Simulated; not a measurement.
Method: DFT PBE, scalar-relativistic, plane waves, PAW. All cells share a 420 eV cutoff and Γ-centred k meshes spaced at most about 0.3 Å⁻¹ (about 0.25 or finer for metals, 2π included). No spin polarisation.

Temperature and zero-point effects are left out.

**Question.** Order these relaxed structures of SiBBr by energy, lowest first, with the energy over the lowest of them.
1. Space group R3m (No. 160), trigonal, a = 3.519 Å, c = 15.247 Å. Si has 3 B at 2.05 Å and 1 Br at 2.50 Å; around B lie 3 Si at 2.05 Å and 1 Br at 2.31 Å; around Br lie 1 B at 2.31 Å and 1 Si at 2.50 Å.
2. Space group Cmme (No. 67), orthorhombic, a = 4.724 Å, b = 4.783 Å, c = 9.457 Å. Si has 4 Si at 2.36–2.39 Å and 2 Br at 2.65 Å; around B lie 4 B at 2.36–2.39 Å and 2 Br at 2.65 Å; around Br lie 2 Si at 2.65 Å and 2 B at 2.65 Å.
3. Space group P1 (No. 1), triclinic, a = 3.564 Å, b = 3.568 Å, c = 10.211 Å, α = 88.6°, β = 89.6°, γ = 60.0°. Si on its first site is surrounded by 3 B at 2.05–2.13 Å, 1 B at 2.37 Å, 1 Br at 2.62 Å and 2 Si at 2.66 Å; Si on its second site has 3 B at 2.05–2.13 Å, 1 B at 2.37 Å, 1 Br at 2.61 Å and 2 Si at 2.66 Å; B on its first site has 3 Si at 2.05–2.13 Å, 1 Br at 2.10 Å and 1 Si at 2.37 Å; around Br on its first site lie 1 B at 2.10 Å and 1 Si at 2.62 Å; 2 more sites not described.

**Answer.** 3 (0 meV/atom), 1 (139 meV/atom), 2 (989 meV/atom). Cell 2 holds Si–Si nets (shortest 2.36 Å) (bonds between like non-metal atoms; other contacts aren't counted). Origin: cell 1 and cell 2, invented; cell 3, invented, then shaken at random and relaxed again. Even the lowest of the cells shown lies +0.06 eV/atom against the elements.

Weakly bound directions are ill-defined at this level, which has no dispersion term (P1), and this can change margins and order among such cells. Cells relaxed within their symmetry can be saddle points. Some structure types and database cells were kept out of the candidates from the start, so a known form may be missing.
